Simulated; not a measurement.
**Data sheet: Nb$_{2}$O$_{5}$ (DFT)**

Nb2O5:
```
Nb2O5
1.0
    6.39345     2.44321     0.00000
   -6.39345     2.44321     0.00000
   -1.37614     0.00000     5.37844
Nb O
4 10
Direct
  0.10079   0.38207   0.24536
  0.89921   0.61793   0.75464
  0.38207   0.10079   0.25464
  0.61793   0.89921   0.74536
  0.13524   0.72400   0.12801
  0.86476   0.27600   0.87199
  0.72400   0.13524   0.37199
  0.27600   0.86476   0.62801
  0.89422   0.89422   0.75000
  0.10578   0.10578   0.25000
  0.55872   0.33729   0.97665
  0.44128   0.66271   0.02335
  0.33729   0.55872   0.52335
  0.66271   0.44128   0.47665
```

Space group C2/c (No. 15); conventional cell a = 12.787 Å, b = 4.886 Å, c = 5.552 Å, α = 90.00°, β = 104.35°, γ = 90.00°.

Method: the unnamed program at the PBEsol level (PAW). The cell and atoms are relaxed at this level. Other levels are named where they apply.

### Cell and energy

| Quantity | Result |
|---|---|
| Volume per atom | 12.00 Å³ |
| Density | 5.25 g/cm³ |
| Formation energy from the elements (no fitted shifts) | -2.66 eV/atom |

### Electronic structure

| Quantity | Result |
|---|---|
| Band gap | 2.60 eV (indirect) |
| Valence-band maximum | off the standard path, at k = (-0.094, 0.094, 0.052) in fractions of the reciprocal vectors |
| Conduction-band minimum | off the standard path, at k = (0.375, -0.375, -0.359) in fractions of the reciprocal vectors |
| Smallest direct gap on the standard path | 2.76 eV |
| Electron effective mass | 0.58, 2.3, 3.0 mₑ (principal values) |
| HSE06 gap on the PBEsol cell | 4.04 eV |

### Mechanics

| Property | Value |
|---|---|
| Bulk modulus (Birch–Murnaghan fit) | 105 GPa |
| Pressure derivative B′ | 2.4 |
| Elastic constants (relaxed ions, GPa) | C11 = 283, C22 = 194, C33 = 167, C12 = 92.7, C13 = 79.8, C23 = 75.3, C44 = 85.9, C55 = 47.9, C66 = 51.6, C15 = -25.7, C25 = -22.0, C35 = -30.7, C46 = -11.8 |
| Mechanical stability | stable (all eigenvalues of C positive) |
| Hill bulk and shear moduli | 116 and 59.9 GPa |
| Young's modulus | 153 GPa |
| Poisson's ratio | 0.28 |
| Debye temperature from the elastic constants | 489 K |

### Dielectric response

| Quantity | Value |
|---|---|
| Electronic dielectric constant ε∞ (DFPT) | 6.75 (xx), 6.14 (yy), 5.96 (zz) |
| Born charges (a third of the trace) | Nb +7.22, O -3.08 to -2.61 e |

The first step of the workflow began from a Materials Project structure, measured or hypothetical; the Crystallography Open Database files this formula in space group No. 15, but the cells were not matched. Whether it is the stable phase at ambient conditions was not checked. The PBEsol relaxation kept the symmetry of its start; its stability against distortions is not shown here. No spin polarisation was allowed. The references are the lowest solids computed at this level, not always the standard phases (solids in place of the gases). Scalar-relativistic: spin–orbit coupling is off unless named, which matters more the heavier the elements.

Potentials: the later of the program's two PAW sets.
